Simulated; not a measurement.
Te₂Mo:
Space group P-6m2 (No. 187); a = 3.5419 Å, b = 3.5419 Å, c = 7.9088 Å, α = 90.00°, β = 90.00°, γ = 120.00°

```csv
atom,site,symmetry,x,y,z
Te,2h,3m.,0.3333,0.6667,0.2269
Mo,1a,-6m2,0.0000,0.0000,0.0000
```

Relaxed at zero pressure with the unnamed program at the r²SCAN+D4 level (PAW).

Problem. The volume is lowered by 9 % and shape and atoms relax at that volume. What pressure results, and how do the axes share the change?

Solution. 3.4 GPa; a -1.8 %, b -1.8 %, c -5.7 %; the energy rises by 21 meV/atom.

Problem. The gap sampled on the k-mesh is 1.13 eV before. And after?

Solution. 1.05 eV.

Problem. Give the new structure.

Solution. 
Space group P-6m2 (No. 187); a = 3.480 Å, b = 3.480 Å, c = 7.457 Å, α = 90.00°, β = 90.00°, γ = 120.00°

```json
[
 {"atom": "Te", "site": "2h", "symmetry": "3m.", "x": "0.3333", "y": "0.6667", "z": "0.2420"},
 {"atom": "Mo", "site": "1a", "symmetry": "-6m2", "x": "0.0000", "y": "0.0000", "z": "0.0000"}
]
```

The phase is kept; no other phase was compared at this pressure.

The first step of the workflow began from a Materials Project structure, measured or hypothetical; the Crystallography Open Database copy checked does not list it. It is not the phase usual at ambient conditions (space group No. 194). The r²SCAN+D4 relaxation kept the symmetry of its start; whether a distortion lowers the energy is not shown. The run is not spin-polarised. Scalar-relativistic: spin–orbit coupling is off unless named, which matters more the heavier the elements.

Potentials: the later of the program's two PAW sets.
